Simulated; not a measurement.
Relaxed TaS2 (CdI2 type):

```yaml
crystal:
  lattice:
    - [3.32882, 0.00000, 0.00000]
    - [-1.66441, 2.88285, 0.00000]
    - [0.00000, 0.00000, 5.78549]
  atoms:
    - { symbol: Ta, position: [0.00000, 0.00000, 0.00000] }
    - { symbol: S, position: [0.33333, 0.66667, 0.26700] }
    - { symbol: S, position: [0.66667, 0.33333, 0.73300] }
```

In this cell atom 3 (S, nearest neighbour Ta at 2.466 Å; its periodic images, 3.3 Å or more away, move with it) is moved by u·(1.000, 0.000, 0.000) + v·(0.000, 1.000, 0.000); the rest is frozen.

Computed with PBE-D3(BJ) (plane waves to 420 eV, PAW, scalar-relativistic). k mesh 13×13×7 (Γ-centred), Fermi-Dirac smearing 0.05 eV. E stands for the smeared free energy. With partly filled bands, energies and forces of such displacements shift with the k mesh and the smearing. Spin-orbit coupling is left out, though Ta is heavy. TaS2 is run without spin polarisation. TaS2 was relaxed with its symmetry unable to fall. ΔE is measured from the undisplaced structure. Axes are in Å.

| ΔE (meV/cell) | u = -0.370 | u = -0.185 | u = 0.000 | u = 0.185 | u = 0.370 |
|---|---|---|---|---|---|
| v = -0.370 | ___ | 540 | 355 | 540 | ___ |
| v = -0.185 | 698 | 247 | ___ | 247 | 698 |
| v = 0.000 | 450 | 111 | 0 | 111 | 450 |
| v = 0.185 | 433 | 200 | 123 | 200 | 433 |
| v = 0.370 | 712 | ___ | 547 | ___ | 712 |

**Question.** Fill in the missing entries.

**Answer.** 
- v = -0.370, u = -0.370: 1099
- v = -0.370, u = 0.370: 1099
- v = -0.185, u = 0.000: 99
- v = 0.370, u = -0.185: 588
- v = 0.370, u = 0.185: 588

(For displaced atoms, the force is minus the slope of the energy, and its curvature is a force constant, which sets phonon frequencies.)
